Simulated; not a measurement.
NbAg:
```
CELL_PARAMETERS angstrom
      0.00000     2.69062     2.69062
      2.69062     0.00000     2.69062
      2.69062     2.69062     0.00000
ATOMIC_POSITIONS crystal
  Ag 0.00000 0.00000 0.00000
  Nb 0.50000 0.50000 0.50000
```

Relaxed with PBEsol. Special points in fractions of this cell's reciprocal vectors: Γ (0.000, 0.000, 0.000); X (0.500, 0.000, 0.500); U (0.625, 0.250, 0.625); K (0.375, 0.375, 0.750); L (0.500, 0.500, 0.500); W (0.500, 0.250, 0.750).

### Question
List the band energies nearest the Fermi level at these points for DFT-PBEsol with PAW potentials.

### Answer
In eV from the Fermi level; about four levels below and three above (degenerate sets whole), none deeper than 8.9 eV; points with the same levels are listed once.

| k | below | above |
|---|---|---|
| Γ | -6.18 -6.18 -5.74 -5.74 -5.74 | 1.02 1.02 1.02 |
| X | -4.72 -4.72 -3.76 -0.58 | 0.40 1.73 1.73 |
| U | -4.82 -3.25 -0.74 -0.53 | 0.63 1.47 2.51 |
| L | -3.38 -1.65 -0.94 -0.94 | 1.26 1.26 2.80 |
| W | -2.96 -0.47 -0.47 -0.46 | 1.72 3.29 3.29 |

Space group Fm-3m (rock salt). The start of the workflow was typed in or built on a structure type; neither database checked (COD, Materials Project) lists it. Whether it is the stable phase at ambient conditions was not checked. The PBEsol relaxation kept the symmetry of its start. At this level the phase is mechanically unstable. No spin polarisation was allowed. Its formation energy is positive at this level, so the cell may be metastable or incomplete. Scalar-relativistic: spin–orbit coupling is off unless named, which matters more the heavier the elements.

Potentials: the earlier of the program's two PAW sets. The files were generated under PBE; for other functionals the program regenerates the frozen cores, and for LDA and PBEsol the local potential too.
